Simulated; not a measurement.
Input file for the program:

Input:
```yaml
crystal:
  lattice:
    - [5.0986170452, 0.0, 0.0]
    - [0.0, 10.0902528644, 0.0]
    - [0.0, 0.0, 5.2699604262]
  atoms:
    - { symbol: Zr, position: [0.7529314743, 0.38444632, 0.9658442403] }
    - { symbol: Zr, position: [0.2470685257, 0.61555368, 0.0341557597] }
    - { symbol: Zr, position: [0.7470685257, 0.61555368, 0.4658442403] }
    - { symbol: Zr, position: [0.2529314743, 0.38444632, 0.5341557597] }
    - { symbol: Zr, position: [0.2529314743, 0.11555368, 0.0341557597] }
    - { symbol: Zr, position: [0.7470685257, 0.88444632, 0.9658442403] }
    - { symbol: Zr, position: [0.2470685257, 0.88444632, 0.5341557597] }
    - { symbol: Zr, position: [0.7529314743, 0.11555368, 0.4658442403] }
    - { symbol: O, position: [0.6280100596, 0.2896727251, 0.6256410789] }
    - { symbol: O, position: [0.3719899404, 0.7103272749, 0.3743589211] }
    - { symbol: O, position: [0.8719899404, 0.7103272749, 0.1256410789] }
    - { symbol: O, position: [0.1280100596, 0.2896727251, 0.8743589211] }
    - { symbol: O, position: [0.1280100596, 0.2103272749, 0.3743589211] }
    - { symbol: O, position: [0.8719899404, 0.7896727251, 0.6256410789] }
    - { symbol: O, position: [0.3719899404, 0.7896727251, 0.8743589211] }
    - { symbol: O, position: [0.6280100596, 0.2103272749, 0.1256410789] }
    - { symbol: O, position: [0.997903112, 0.4777994667, 0.2612209518] }
    - { symbol: O, position: [0.002096888, 0.5222005333, 0.7387790482] }
    - { symbol: O, position: [0.502096888, 0.5222005333, 0.7612209518] }
    - { symbol: O, position: [0.497903112, 0.4777994667, 0.2387790482] }
    - { symbol: O, position: [0.497903112, 0.0222005333, 0.7387790482] }
    - { symbol: O, position: [0.502096888, 0.9777994667, 0.2612209518] }
    - { symbol: O, position: [0.002096888, 0.9777994667, 0.2387790482] }
    - { symbol: O, position: [0.997903112, 0.0222005333, 0.7612209518] }
kpoints:
  mp_grid: { grid: [6, 3, 5] }
hamiltonian:
  xc: r2scan
  pseudopotentials: { paw: { folder: ./paw }, kind: paw }
scf:
  occupations: { method: gaussian, width: 0.01 }
relax:
  f_tol: 0.002
  max_steps: 60
  cell: { stress_tol: 0.03 }
output: { eigenvalues: true }
```

Output (shortened):

```
Pseudopotential: Zr, paw, valence charge 12
Pseudopotential: O, paw, valence charge 6
Functional definition: r2SCAN
Crystal: 24 atoms, lattice volume = 271.120 Å³
Basis set: ecut = 500 eV, 6917 PW (Γ), exchange–correlation on 160×300×160 points (64 copies of the dense FFT grid, shifted against one another)
Bands: 120, of which v1, the nominal top of the filled ones, is band 96 counted from 1 (95 counted from 0)
Symmetry: 8 space group operations
Space group: Pbca (ITA 61), of the structure as read, at distance tolerance 6.5e-5 Å
k-points: 24 of 90
SCF iter   1: F=—  HF=-42704.084528 eV  |F-HF|=—  |Δ(HF+E_count)|=         —  Δρ=6.31e-2  dr2=1.04e1  dr2_τ=2.13e0  ethr=3.10e-3  ⟨swp⟩=6.0  Hψ=9377  notcnv=0  defer=236
preconditioner: auto → Resta (q_TF=auto, 2.576 Å⁻¹)
SCF iter   2: F=—  HF=-42704.987356 eV  |F-HF|=—  |Δ(HF+E_count)|=   9.03e-1  Δρ=3.64e-2  dr2=2.16e0  dr2_τ=3.56e-1  ethr=3.10e-3  ⟨swp⟩=2.0  Hψ=5003  notcnv=0  defer=403
SCF iter   3: F=—  HF=-42705.703458 eV  |F-HF|=—  |Δ(HF+E_count)|=   7.16e-1  Δρ=1.40e-2  dr2=5.42e-1  dr2_τ=4.36e-2  ethr=1.13e-3  ⟨swp⟩=3.0  Hψ=3786  notcnv=0  defer=403
SCF iter   4: F=—  HF=-42705.736336 eV  |F-HF|=—  |Δ(HF+E_count)|=   3.29e-2  Δρ=2.73e-3  dr2=1.32e-2  dr2_τ=1.46e-3  ethr=2.82e-4  ⟨swp⟩=2.0  Hψ=4186  notcnv=0  defer=403
SCF iter   5: F=—  HF=-42705.742430 eV  |F-HF|=—  |Δ(HF+E_count)|=   6.09e-3  Δρ=1.37e-3  dr2=3.99e-3  dr2_τ=4.81e-4  ethr=6.89e-6  ⟨swp⟩=2.0  Hψ=4119  notcnv=0  defer=403
SCF iter   6: F=—  HF=-42705.741926 eV  |F-HF|=—  |Δ(HF+E_count)|=   5.04e-4  Δρ=3.34e-4  dr2=2.52e-4  dr2_τ=2.95e-5  ethr=2.08e-6  ⟨swp⟩=2.0  Hψ=4416  notcnv=0  defer=403
SCF iter   7: F=—  HF=-42705.741932 eV  |F-HF|=—  |Δ(HF+E_count)|=   5.80e-6  Δρ=5.70e-5  dr2=8.05e-6  dr2_τ=1.50e-6  ethr=1.31e-7  ⟨swp⟩=2.0  Hψ=4076  notcnv=0  defer=403
SCF iter   8: F=—  HF=-42705.741407 eV  |F-HF|=—  |Δ(HF+E_count)|=   5.25e-4  Δρ=1.47e-5  dr2=5.63e-7  dr2_τ=3.14e-8  ethr=4.19e-9  ⟨swp⟩=3.0  Hψ=5650  notcnv=0  defer=403
SCF iter   9: F=-42705.741407 eV  HF=-42705.741407 eV  |F-HF|=4.66e-10  |Δ(HF+E_count)|=   1.44e-7  Δρ=1.75e-6  dr2=7.89e-9  dr2_τ=9.04e-10  ethr=5.21e-11  ⟨swp⟩=13.2  Hψ=13404  notcnv=0
SCF 1 converged in 9 iterations: F = -42705.741407 eV  dr2 = 7.89e-9
relax step   1: F+E_penalty+E_count = -42705.74140727 eV  Δ(F+E_penalty+E_count) = +0.000e0 eV  max|allowed force component| = 1.846e-3 eV/Å  Δτ_max = 0.0000 Å  P = +0.007 GPa  Ω = 271.120 Å³  (9 SCF iters, dr2 threshold 1.00e-7 eV, accepted)
Crystal: 24 atoms, lattice volume = 271.120 Å³
iter 1 solved again at ethr=4.97e-8 eV; its pass at ethr=3.10e-3 eV (dr2=9.55e-5 eV) is discarded
SCF iter   1: F=—  HF=-42705.741933 eV  |F-HF|=—  |Δ(HF+E_count)|=         —  Δρ=2.06e-6  dr2=1.07e-8  dr2_τ=1.15e-9  ethr=4.97e-8  ⟨swp⟩=5.1  Hψ=20198  notcnv=0
preconditioner: auto → Resta (q_TF=auto, 2.576 Å⁻¹)
SCF iter   2: F=—  HF=-42705.741407 eV  |F-HF|=—  |Δ(HF+E_count)|=   5.26e-4  Δρ=1.15e-6  dr2=2.69e-9  dr2_τ=5.56e-10  ethr=5.58e-12  ⟨swp⟩=3.0  Hψ=6217  notcnv=0
SCF iter   3: F=—  HF=-42705.741407 eV  |F-HF|=—  |Δ(HF+E_count)|=  7.71e-10  Δρ=5.86e-7  dr2=9.29e-10  dr2_τ=5.05e-11  ethr=1.40e-12  ⟨swp⟩=2.0  Hψ=3784  notcnv=0
SCF iter   4: F=-42705.741407 eV  HF=-42705.741407 eV  |F-HF|=1.46e-11  |Δ(HF+E_count)|=  6.11e-10  Δρ=1.61e-7  dr2=5.11e-11  dr2_τ=1.44e-11  ethr=1.00e-12  ⟨swp⟩=3.5  Hψ=11815  notcnv=0
SCF 2 converged in 4 iterations: F = -42705.741407 eV  dr2 = 5.11e-11
relax step   2: F+E_penalty+E_count = -42705.74140727 eV  Δ(F+E_penalty+E_count) = -2.226e-9 eV  max|allowed force component| = 1.845e-3 eV/Å  Δτ_max = 0.0000 Å  P = +0.007 GPa  Ω = 271.120 Å³  stress off target by 1.01e-2 GPa  SCF on the basis re-selected at …
basis re-selected at this cell: Δ(F+E_penalty+E_count) = -2.226e-9 eV, ΔP = +0.000 GPa vs the last step
the relaxation is at rest under the 8 symmetry operations that the run kept from its start: a minimum is not shown …
SCF converged after 4 iterations
Stability not checked: this state was not tested for a lower state beside it, because too few of the mixer's solves of this state at the end of the SCF gave a …
Free energy (F): -42705.741407 eV
Harris-Foulkes:  -42705.741407 eV  (|F-HF|=1.46e-11)
Internal energy: -42705.741407 eV  (E = F + TS)
E sigma→0 (E₀):  -42705.741407 eV
Fermi energy:    12.864431 eV
--- Per-component energies (eV) ---
  E_band       = -767.543601
  E_kinetic    = 5260.654802
  E_local      = -9185.587880  (includes V_loc(G=0)·N_el)
  E_nonlocal   = 1398.669389
  E_hartree    = 3157.737365
  E_xc         = -2347.779323
  E_vxc        = -3279.373870  (∫ρ·V_xc dr)
  E_paw        = -26479.651047  (= ΣΔE_a)
  E_vpaw       = -1477.149330  (= ΣTr[D̂ρ^β])
  E_aug_tail   = 0.004380  (compensation charges beyond the density's cutoff)
  E_vtau       = 199.764556  (kinetic-family band-sum trace: ∫τ·v_τ [+ j·A + Jᵃ·Aᵃ] dr)
  E_ewald      = -14507.960102
  E_core_change = -1.828993  (= ΣΔE_core)
  E_smearing   =  0.000000  (= −TS)
  E_closure    =  0.000000  (closes the sum)
  Σ components = -42705.741407   (vs F -42705.741407, Δ=0.00e0)
  [band-id]    e_kinetic+e_local+e_nonlocal+2·e_hartree+e_vxc+e_vpaw+e_augmentation_tail+e_vtau = -767.543222   (vs E_band -767.543601, Δ=3.79e-4)
--- Forces (eV/Å), atoms counted from 1 ---
  atom   1  Zr     0.00059979    -0.00093399     0.00097248
  atom   2  Zr    -0.00059979     0.00093399    -0.00097248
  atom   3  Zr    -0.00059979     0.00093399     0.00097248
  atom   4  Zr     0.00059979    -0.00093399    -0.00097248
  atom   5  Zr     0.00059979     0.00093399    -0.00097248
  atom   6  Zr    -0.00059979    -0.00093399     0.00097248
  atom   7  Zr    -0.00059979    -0.00093399    -0.00097248
  atom   8  Zr     0.00059979     0.00093399     0.00097248
  atom   9  O     -0.00162062     0.00036763     0.00140519
  atom  10  O      0.00162062    -0.00036763    -0.00140519
  atom  11  O      0.00162062    -0.00036763     0.00140519
  atom  12  O     -0.00162062     0.00036763    -0.00140519
  atom  13  O     -0.00162062    -0.00036763    -0.00140519
  atom  14  O      0.00162062     0.00036763     0.00140519
  atom  15  O      0.00162062     0.00036763    -0.00140519
  atom  16  O     -0.00162062    -0.00036763     0.00140519
  atom  17  O     -0.00184476    -0.00116400     0.00025188
  atom  18  O      0.00184476     0.00116400    -0.00025188
  atom  19  O      0.00184476     0.00116400     0.00025188
  atom  20  O     -0.00184476    -0.00116400    -0.00025188
  atom  21  O     -0.00184476     0.00116400    -0.00025188
  atom  22  O      0.00184476    -0.00116400     0.00025188
  atom  23  O      0.00184476    -0.00116400    -0.00025188
  atom  24  O     -0.00184476     0.00116400     0.00025188
  max |Σ_I F_I| component: 4.34e-19 eV/Å
--- Stress (GPa, compression-positive) ---
        0.004343       0.000000       0.000000
        0.000000       0.005224       0.000000
        0.000000       0.000000       0.010065
  P = ⅓ Tr σ = 0.0065 GPa (0.065 kbar)
--- Band table (eV; the first three rows and the last of 24) ---
  k-point 0: bands = ["-38.2919", "-38.2721", "-38.2462", "-38.2266", "-38.2263", "-38.2260", "-38.2234", "-38.2231", "-16.1806", "-16.1761", "-16.1735", "-16.0281", "-15.9995", "-15.8941", "-15.8176", "-15.7912", "-15.7880", "-15.7037", "-15.6955", …
  k-point 1: bands = ["-38.2865", "-38.2688", "-38.2469", "-38.2371", "-38.2275", "-38.2245", "-38.2226", "-38.2217", "-16.1475", "-16.1359", "-16.1192", "-16.0009", "-15.9909", "-15.9541", "-15.8322", "-15.8294", "-15.8058", "-15.7104", "-15.7058", …
  k-point 2: bands = ["-38.2720", "-38.2604", "-38.2536", "-38.2514", "-38.2288", "-38.2270", "-38.2216", "-38.2208", "-16.1007", "-16.0412", "-16.0206", "-15.9837", "-15.9508", "-15.8916", "-15.8899", "-15.8704", "-15.8122", "-15.8066", "-15.8062", …
  k-point 23: bands = ["-38.2462", "-38.2462", "-38.2447", "-38.2447", "-38.2390", "-38.2390", "-38.2376", "-38.2376", "-16.1279", "-16.1279", "-16.0929", "-16.0929", "-16.0461", "-16.0461", "-15.9956", "-15.9956", "-15.6945", "-15.6945", "-15.6115", …
--- Relaxed structure (1 steps of the walk, 1 accepted, 1 SCFs on fresh bases) ---
  F+E_penalty+E_count = -42705.74140727 eV   max|allowed force component| = 1.845e-3 eV/Å   (the final SCF, on the basis selected at the relaxed cell)
  cell:  # Å, volume = 271.1202 Å³
    - [5.0986170452, 0.0, 0.0]
    - [0.0, 10.0902528644, 0.0]
    - [0.0, 0.0, 5.2699604262]
  atoms:
    - { symbol: Zr, position: [0.7529314743, 0.38444632, 0.9658442403000002] }
    - { symbol: Zr, position: [0.2470685257, 0.61555368, 0.03415575970000001] }
    - { symbol: Zr, position: [0.7470685257000002, 0.61555368, 0.4658442403] }
    - { symbol: Zr, position: [0.2529314743, 0.38444632, 0.5341557597] }
    - { symbol: Zr, position: [0.2529314743, 0.11555367999999999, 0.03415575970000001] }
    - { symbol: Zr, position: [0.7470685257000002, 0.8844463199999999, 0.9658442403000002] }
    - { symbol: Zr, position: [0.2470685257, 0.8844463199999999, 0.5341557597] }
    - { symbol: Zr, position: [0.7529314743, 0.11555367999999999, 0.4658442403] }
    - { symbol: O, position: [0.6280100596, 0.2896727250999999, 0.6256410789000001] }
    - { symbol: O, position: [0.3719899404, 0.7103272749, 0.3743589211000001] }
    - { symbol: O, position: [0.8719899404000001, 0.7103272749, 0.12564107890000004] }
    - { symbol: O, position: [0.1280100596, 0.2896727250999999, 0.8743589211000001] }
    - { symbol: O, position: [0.1280100596, 0.21032727489999997, 0.3743589211000001] }
    - { symbol: O, position: [0.8719899404000001, 0.7896727250999999, 0.6256410789000001] }
    - { symbol: O, position: [0.3719899404, 0.7896727250999999, 0.8743589211000001] }
    - { symbol: O, position: [0.6280100596, 0.21032727489999997, 0.12564107890000004] }
    - { symbol: O, position: [0.997903112, 0.4777994667, 0.26122095180000005] }
    - { symbol: O, position: [0.0020968880000000003, 0.5222005333, 0.7387790482000001] }
    - { symbol: O, position: [0.502096888, 0.5222005333, 0.7612209518000002] }
    - { symbol: O, position: [0.497903112, 0.4777994667, 0.2387790482] }
    - { symbol: O, position: [0.497903112, 0.0222005333, 0.7387790482000001] }
    - { symbol: O, position: [0.502096888, 0.9777994666999998, 0.26122095180000005] }
    - { symbol: O, position: [0.0020968880000000003, 0.9777994666999998, 0.2387790482] }
    - { symbol: O, position: [0.997903112, 0.0222005333, 0.7612209518000002] }
```

Cost: very roughly 4 core-minutes on shared cores.

The first step of the workflow began from a Materials Project structure, measured or hypothetical; the Crystallography Open Database copy checked does not list it. It is not the phase usual at ambient conditions (space group No. 14). The cell was relaxed with r²SCAN under the symmetry of its start; whether a distortion lowers the energy is not shown. No spin polarisation was allowed. Scalar-relativistic: spin–orbit coupling is off unless named, which matters more the heavier the elements.

Potentials: the earlier of the program's two PAW sets. The files were generated under PBE; for other functionals the program regenerates the frozen cores, and for LDA and PBEsol the local potential too.

The program is a plane-wave DFT code.
